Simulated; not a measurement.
CaAlSiH:
Space group P3m1 (No. 156); a = b = 4.1262 Å, c = 4.7300 Å, α = β = 90.00°, γ = 120.00°

| atom | site | symmetry | x | y | z |
|---|---|---|---|---|---|
| Ca | 1a | 3m. | 0.0000 | 0.0000 | 0.9976 |
| Al | 1c | 3m. | 0.6667 | 0.3333 | 0.4555 |
| Si | 1b | 3m. | 0.3333 | 0.6667 | 0.5645 |
| H | 1c | 3m. | 0.6667 | 0.3333 | 0.0891 |

Relaxed at zero pressure with r²SCAN (plane waves, PAW).

Question: The volume is raised by 6 % and shape and atoms relax at that volume. What pressure results, and how do the axes share the change?

Answer: -2.8 GPa; a 1.1 %, b 1.1 %, c 3.7 %; the energy rises by 9 meV/atom.

Question: The gap sampled on the k-mesh is 0.63 eV before. And after?

Answer: 0.72 eV.

Question: Give the new structure.

Answer: 
Space group P3m1 (No. 156); a = b = 4.171 Å, c = 4.906 Å, α = β = 90.00°, γ = 120.00°

```tsv
atom	site	symmetry	x	y	z
Ca	1a	3m.	0.0000	0.0000	0.9910
Al	1c	3m.	0.6667	0.3333	0.4530
Si	1b	3m.	0.3333	0.6667	0.5649
H	1c	3m.	0.6667	0.3333	0.0978
```

The phase is kept; no other phase was compared at this pressure.

The first step of the workflow began from a Materials Project structure, measured or hypothetical; the Crystallography Open Database copy checked does not list it. Whether it is the stable phase at ambient conditions was not checked. The cell was relaxed with r²SCAN under the symmetry of its start; whether a distortion lowers the energy is not shown.

Potentials: the later of the program's two PAW sets.
